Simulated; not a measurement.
Values for one crystal, relaxed and computed with an electronic-structure code at the r²SCAN level (PAW); other levels are named.

```yaml
volume_per_atom: 11.13 Å³
band_gap: 4.42 eV (smallest direct gap 4.43 eV)
valence_band_maximum: off the standard path, at k = (0.260, -0.219, 0.307) in fractions of the reciprocal vectors
mechanical_stability: stable (all eigenvalues of C positive)
hole_effective_mass: 1.0, 2.2, 3.9 mₑ (principal values)
Electron effective mass with spin–orbit coupling: 1.1, 4.4, 29 mₑ (principal values)
Hole effective mass with spin–orbit coupling: 1.0, 2.2, 4.0 mₑ (principal values)
```

Problem. Which of these materials gives this?
A) CaO, P4/nmm (Ca on 2c, O on 2a)
B) V2O5, Pmmn (V on 4e, O on 2a, O on 4e, O on 4e)
C) CoO, nearly rock salt
D) LiNbO3, R-3 (Li on 6c, Nb on 6c, O on 18f)

Solution. D, LiNbO3, R-3 (Li on 6c, Nb on 6c, O on 18f)

The first step of the workflow began from a Materials Project structure, measured or hypothetical; the Crystallography Open Database files this formula in space group No. 148, but the cells were not matched. It is not the phase usual at ambient conditions (space group No. 161). The cell was relaxed with r²SCAN under the symmetry of its start; whether a distortion lowers the energy is not shown. The run is not spin-polarised. Scalar-relativistic: spin–orbit coupling is off unless named, which matters more the heavier the elements.

Potentials: the earlier of the program's two PAW sets. The files were generated under PBE; for other functionals the program regenerates the frozen cores, and for LDA and PBEsol the local potential too.
